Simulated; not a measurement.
CaO (rock salt, space group No. 225) at seven volumes, DFT-LDA with PAW potentials, scaled uniformly. One row is withheld.

```json
[
 {"V (Å³/atom)": "11.870", "P (GPa)": "?", "gap on the k-mesh (eV)": "?"},
 {"V (Å³/atom)": "12.261", "P (GPa)": "9.12", "gap on the k-mesh (eV)": "3.39"},
 {"V (Å³/atom)": "12.653", "P (GPa)": "4.18", "gap on the k-mesh (eV)": "3.43"},
 {"V (Å³/atom)": "13.044", "P (GPa)": "-0.01", "gap on the k-mesh (eV)": "3.45"},
 {"V (Å³/atom)": "13.435", "P (GPa)": "-3.58", "gap on the k-mesh (eV)": "3.47"},
 {"V (Å³/atom)": "13.827", "P (GPa)": "-6.62", "gap on the k-mesh (eV)": "3.48"},
 {"V (Å³/atom)": "14.218", "P (GPa)": "-9.20", "gap on the k-mesh (eV)": "3.49"}
]
```

Question: Fit the shown pressures and predict the withheld one.

Answer: P = (3/2)B₀(x^(7/2) − x^(5/2))[1 + (3/4)(B′ − 4)(x − 1)] with x = (V₀/V)^(2/3). Least squares on the six rows gives V₀ = 13.043 Å³/atom, B₀ = 129 GPa, B′ = 4.39. At V = 11.870, x = 1.0648 and P = 14.96 GPa. The run itself gave 14.93 GPa.

Question: Do the same for the gap.

Answer: A parabola in y = ln(V/V₀) gives E_g = 3.45 + (0.7)y + (-4)y² eV; at y = -0.0942 that is 3.35 eV. The run gave 3.35 eV.

Space group Fm-3m (rock salt). The cell was relaxed with LDA under the symmetry of its start; phonons on a q-mesh show no instability.

Potentials: the later of the program's two PAW sets.
